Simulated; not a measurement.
**AcRe3 (BiF3-type structure)**

The computed numbers are results of PBEsol, scalar-relativistic (no spin polarisation) in a plane-wave PAW code at 600 eV, Γ-centred 8×8×8 mesh, 0.05 eV Gaussian smearing. The datasets are the program's generated set soft_2.

```
Ac Re
1.0
     0.00000    3.43785    3.43785
     3.43785    0.00000    3.43785
     3.43785    3.43785    0.00000
Ac Re
1 3
Cartesian
  0.0000 0.0000 0.0000
  3.4378 3.4378 3.4378
  1.7189 1.7189 1.7189
  5.1568 5.1568 5.1568
```

The cell came from substitution into a structure type; no database entry of this phase was matched, which doesn't show that none exists.

At this volume the pressure is -17.7 GPa, so the search was stopped short, and this level's equilibrium lies at a smaller volume.

The cell has space group Fm-3m (read at 0.01 Å). In it the stress is -17.73, -17.73, -17.73, 0.00, 0.00, 0.00 GPa and the largest force component 0.000 eV/Å. Each change below starts from this cell, without further relaxation. Stress is in GPa, positive in compression, in the order xx, yy, zz, yz, xz, xy; energies are counted from the cell above and are free energies with the smearing's entropy, which match forces and stress in a metal.

Problem. One atom was moved along a Cartesian axis, and these forces appeared. Which atom, and about how far?
```
atom  Fx (eV/Å)     Fy     Fz
 Ac1     -0.926  0.000  0.000
 Re2      0.303  0.000  0.000
 Re3      0.311  0.000  0.000
 Re4      0.311  0.000  0.000
```

Solution. Atom 1 (Ac) is moved by 0.08 Å along x; the energy changes by 37.1 meV per cell.

Problem. What stress follows from an engineering strain of -1 % in xz, atoms carried along?

Solution. -17.72, -17.73, -17.72, 0.00, 0.31, 0.00 GPa; the energy changes by 0.6 meV per cell.
| atom | Fx (eV/Å) | Fy | Fz |
| --- | --- | --- | --- |
| Ac1 | 0.000 | 0.000 | 0.000 |
| Re2 | 0.000 | 0.000 | 0.000 |
| Re3 | 0.000 | 0.083 | 0.000 |
| Re4 | 0.000 | -0.083 | 0.000 |
The change of the stress over the strain gives a clamped-atom stiffness of about 31 GPa for this component.

These numbers lack spin–orbit coupling.

Cost: 3 timed runs behind this (PBEsol single point; inputs of 4 atoms) took 8.9 to 11 s of wall time each, on 4 threads (processor not recorded). The program was a development build.
